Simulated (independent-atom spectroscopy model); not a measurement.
X-ray reflectivity of MoS₂ / BaTiO₃ / GaN

Simulated: specular X-ray reflectivity by Parratt recursion with Névot-Croce roughness and Henke factors; no beam divergence or background; θ is the grazing angle of incidence, not 2θ. Photon energy 10000 eV; layers from the top.

```csv
layer,density (g/cm³),thickness (nm),roughness of its top (nm)
MoS₂,4.99,4.02,0.53
BaTiO₃,6.01,2.46,0.38
GaN,6.15,substrate,0.82
```

```
θ (°)  log₁₀ R
  0.1    -0.01
 0.15    -0.02
  0.2    -0.04
 0.25    -0.09
  0.3    -1.00
 0.35    -1.49
  0.4    -1.85
 0.45    -2.16
  0.5    -2.45
 0.55    -2.72
  0.6    -2.94
 0.65    -3.10
  0.7    -3.20
 0.75    -3.27
  0.8    -3.34
 0.85    -3.42
  0.9    -3.52
 0.95    -3.63
    1    -3.77
 1.05    -3.93
  1.1    -4.10
 1.15    -4.29
  1.2    -4.48
 1.25    -4.67
  1.3    -4.85
 1.35    -5.01
  1.4    -5.13
 1.45    -5.21
  1.5    -5.27
 1.55    -5.32
  1.6    -5.36
 1.65    -5.41
  1.7    -5.46
 1.75    -5.53
  1.8    -5.62
 1.85    -5.73
  1.9    -5.85
 1.95    -6.00
    2    -6.18
 2.05    -6.38
  2.1    -6.62
 2.15    -6.89
  2.2    -7.18
 2.25    -7.44
  2.3    -7.57
 2.35    -7.55
  2.4    -7.48
 2.45    -7.42
  2.5    -7.40
 2.55    -7.41
  2.6    -7.46
 2.65    -7.53
  2.7    -7.62
 2.75    -7.75
  2.8    -7.90
 2.85    -8.09
  2.9    -8.31
 2.95    -8.58
    3    -8.92
```

The reflectivity stays below one half from 0.3° on. Away from its ends the grid shows 1 minimum deeper than 0.02 in log₁₀ R, and log₁₀ R is -8.9 at 3°.
